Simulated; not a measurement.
All numbers below come from DFT PBE, scalar-relativistic, plane waves, PAW. Settings: cutoff 420 eV, Γ-centred meshes spaced at most about 0.3 Å⁻¹ (2π included), Gaussian smearing. No spin polarisation.

Formation energies are uncorrected and refer to the elements' standard structures at the same level.

Temperature and zero-point effects are left out. Kohn–Sham gaps at this level usually fall short of measured ones. The reference form of S is held partly by dispersion forces, which this level lacks.

The competitors are the elements and 16 reference phases of this chemical system (from databases or known types, among them Cd2S, CdS, CdS2, Mg15Cd, Mg2Cd, Mg3Cd, Mg5Cd, Mg7Cd), relaxed at the same level; other known phases may be missing.

Question: Find a crystal containing Mg, Cd and S that lies within 0.1 eV/atom of the hull of database phases or under it, with a gap near 1.9 eV.

Answer: Mg₅CdS₆, space group P-3m1 (No. 164), at -1.281 eV/atom against the elements, with a gap of 1.92 eV on its mesh. Mg on a site of symmetry 3m has 6 S at 2.63 Å; Mg on a site of symmetry -3m has 6 S at 2.63 Å; around Cd lie 6 S at 2.72 Å; around S on its first site lie 6 Mg at 2.63 Å; 3 more sites not described.

```
Mg Cd S
1.0
     3.73002    0.00000    0.00000
    -1.86501    3.23029    0.00000
     0.00000    0.00000   18.30973
Mg Cd S
5 1 6
Direct
  0.33333 0.66667 0.83589
  0.00000 0.00000 0.00000
  0.66667 0.33333 0.16411
  0.33333 0.66667 0.32835
  0.66667 0.33333 0.67165
  0.00000 0.00000 0.50000
  0.66667 0.33333 0.91796
  0.33333 0.66667 0.08204
  0.00000 0.00000 0.24616
  0.66667 0.33333 0.40954
  0.33333 0.66667 0.59046
  0.00000 0.00000 0.75384
```

The lowest competing mixture:

| phase | space group | source | share of atoms | ΔE_f (eV/atom) |
| --- | --- | --- | --- | --- |
| CdS | P6_3mc (No. 186) | COD | 0.1667 | -0.660 |
| MgS | Fm-3m (No. 225) | textbook type | 0.8333 | -1.444 |

The candidate lies 32 meV/atom above it. The candidate matches no cell in the subsets of the Crystallography Open Database and the Materials Project at hand. Such a margin is small enough for a metastable phase. Whether it is a true minimum wasn't tested by phonons. The answer needn't be unique; the calculation gave this one.
